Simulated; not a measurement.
Values for one crystal, relaxed and computed with PBEsol in a plane-wave PAW code; other levels are named.

| Quantity | Value |
|---|---|
| Volume per atom | 20.47 Å³ |
| Electronic character | no gap, with almost no states at the Fermi level (zero-gap or semimetallic) |
| Formation energy from the elements (no fitted shifts) | -154 meV/atom |
| Pressure derivative B′ | 4.7 |
| Density of states at the Fermi level | 0.01 states/eV per atom (mean over ±0.08 eV) |
| Bulk modulus (Birch–Murnaghan fit) | 73.9 GPa |

Question: Which of these materials gives this?
(A) BAs, CsCl type
(B) GaAs, P6_222 (Ga on 3d, As on 3c)
(C) TaAs, CsCl type
(D) BiTe, rock salt

Answer: B, GaAs, P6_222 (Ga on 3d, As on 3c)

The start of the workflow was typed in or built on a structure type; neither database checked (COD, Materials Project) lists it. It is not the phase usual at ambient conditions (space group No. 216). The PBEsol relaxation kept the symmetry of its start; whether a distortion lowers the energy is not shown. The references are the lowest solids computed at this level, not always the standard phases. Scalar-relativistic: spin–orbit coupling is off unless named, which matters more the heavier the elements.

Potentials: the earlier of the program's two PAW sets. The files were generated under PBE; for other functionals the program regenerates the frozen cores, and for LDA and PBEsol the local potential too.
